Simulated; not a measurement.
Given:

PbSe:
```
CELL_PARAMETERS angstrom
      2.16660    -3.75645     0.00000
      4.33639     0.00000     0.00000
      2.16938    -1.25307     3.54106
ATOMIC_POSITIONS crystal
  Pb 0.00882 0.49008 0.99308
  Se 0.50923 0.98989 0.49283
```

This is the PBE+D3(BJ)-relaxed structure.

Problem. All from DFT-PBE+D3(BJ) with PAW potentials, unless another level is named. Give the Bader charges.

Solution. Pb +0.88, Se -0.88 e.

Rock salt (Fm-3m) to within tiny distortions; the cell as given is strictly P1. Of further distortions, only those at the zone centre were tested. Scalar-relativistic: spin–orbit coupling is off unless named, which matters more the heavier the elements.

Potentials: the later of the program's two PAW sets.
